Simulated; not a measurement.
Cr (bcc (W type), space group No. 229) at seven volumes, PBEsol (plane waves, PAW), scaled uniformly. One row is withheld.

```tsv
V (Å³/atom)	P (GPa)
10.142	32.49
10.476	19.93
10.811	9.17
11.145	-0.01
11.479	-7.85
11.814	-14.55
12.148	?
```

Task: Fit the shown pressures and predict the withheld one.

Result: P = (3/2)B₀(x^(7/2) − x^(5/2))[1 + (3/4)(B′ − 4)(x − 1)] with x = (V₀/V)^(2/3). Least squares on the six rows gives V₀ = 11.145 Å³/atom, B₀ = 282 GPa, B′ = 4.21. At V = 12.148, x = 0.9442 and P = -20.28 GPa. The run itself gave -20.26 GPa.

Space group Im-3m (bcc (W type)). The PBEsol relaxation kept the symmetry of its start. The workflow began spin-polarised and lost its moments. Textbook magnetic order: a spin-density-wave antiferromagnet.

Potentials: the earlier of the program's two PAW sets. The files were generated under PBE; for other functionals the program regenerates the frozen cores, and for LDA and PBEsol the local potential too.
